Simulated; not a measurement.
BaHCl:
```
CELL_PARAMETERS angstrom
      4.41814     0.00000     0.00000
      0.00000     4.41814     0.00000
      0.00000     0.00000     7.26672
ATOMIC_POSITIONS crystal
  Cl 0.50000 0.00000 0.65479
  Cl 0.00000 0.50000 0.34521
  Ba 0.50000 0.00000 0.20654
  Ba 0.00000 0.50000 0.79346
  H  0.00000 0.00000 0.00000
  H  0.50000 0.50000 0.00000
```

Relaxed with PBE. Special points in fractions of this cell's reciprocal vectors: Γ (0.000, 0.000, 0.000); X (0.000, 0.500, 0.000); M (0.500, 0.500, 0.000); Z (0.000, 0.000, 0.500); R (0.000, 0.500, 0.500); A (0.500, 0.500, 0.500).

### Question
List the band energies nearest the valence-band maximum at these points for the unnamed program at the PBE level (PAW).

### Answer
In eV from the valence-band maximum; about four levels below and three above (degenerate sets whole), none deeper than 8.9 eV; points with the same levels are listed once.

```csv
k,below,above
Γ,-1.73 -1.73 -0.81 -0.41,3.95 4.44 5.00 5.00
X,-2.02 -2.02 -0.28 -0.28,4.83 4.83 5.17 5.17
M,-1.84 -1.84 -0.31 -0.31,4.30 4.30 6.96 6.96
Z,-1.70 -1.70 -0.39 0.00,3.46 4.35 5.23 5.23
R,-2.05 -2.05 -0.14 -0.14,5.01 5.01 5.69 5.69
A,-1.82 -1.82 -0.30 -0.30,5.23 5.23 6.20 6.20
```

Space group P4/nmm. The workflow started from an entry of the Crystallography Open Database (COD). Its standing as an ambient phase is unchecked. The PBE relaxation kept the symmetry of its start; whether a distortion lowers the energy is not shown. Scalar-relativistic: spin–orbit coupling is off unless named, which matters more the heavier the elements.

Potentials: the later of the program's two PAW sets.
